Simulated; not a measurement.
**Notes on KCrF3**

```
Cr K F
1.0
     4.13373    0.00000    0.00000
     0.00000    4.13373    0.00000
     0.00000    0.00000    4.13373
Cr K F
1 1 3
Direct
  0.00000 0.00000 0.00000
  0.50000 0.50000 0.50000
  0.50000 0.00000 0.00000
  0.00000 0.50000 0.00000
  0.00000 0.00000 0.50000
```

Level: r2SCAN, spin-orbit coupling; 500 eV; 6×6×6 Γ-centred mesh; fermi-dirac occupations (width 0.1 eV); the program, fixed geometry.

Magnetic state (reached from a saved solution, and it need not be the lowest): Cr1 along (0.00, 0.00, 1.00).

(1) Is there a gap?

(2) Is it stable against the elements?

(3) Are the atoms at rest?

(4) How is the charge shared?

Origin: a known structure type with other elements, at an estimated volume, so it need not be a known compound. Caveats: semilocal functionals often miss the gap of such magnets.

Results:

(1) It is a metal, with about 0.99 states/eV a cell as the mean within 0.25 eV of the Fermi level, mostly Cr d (83 %).

(2) -2.86 eV an atom against the elements' usual phases (free molecules for gases, crystals otherwise, with no correction for O₂ or N₂), so it is bound against them; other compounds may still compete. Relaxing would lower it.

(3) The forces vanish by the symmetry of the sites.

(4) Bader charges in e: K +0.90, Cr +1.57, F -0.82. In the mean Cr gives up most and F takes most.

Timing: the run behind this (5 atoms in its input) took 1.9 min of wall time on 2 threads (processor not recorded). The program was a development build.
